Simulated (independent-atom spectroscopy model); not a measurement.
## Angle-resolved photoemission from 0.49 nm NbN on SiC

Model calculation of the angle-resolved photoelectron peak ratio of a uniform film on a substrate, with effective attenuation lengths from TPP-2M inelastic mean free paths (nominal band gaps) corrected for elastic scattering by the single-scattering albedo, Dirac-Hartree-Slater cross sections, magic-angle geometry in the dipole approximation. Angles are from the surface normal. Film NbN (7.63 g/cm³) on SiC (3.21 g/cm³), photon energy 5414.7 eV, peaks Nb 2p3/2 (film) and Si 1s (substrate).

Attenuation lengths: 3.61 nm for the film peak in the film, 4.17 nm for the substrate peak in the film and 5.94 nm in the substrate.

The ratio is R = R∞·[1 − exp(−d/(L_f cos θ))]/exp(−d/(L_s cos θ)), with L_f and L_s the first two lengths and R∞ = 1.601 the ratio of the bulk signals, which holds the third.

```csv
emission angle (°),film/substrate ratio
0,0.228
10,0.232
20,0.244
30,0.266
40,0.303
45,0.330
50,0.366
55,0.414
```
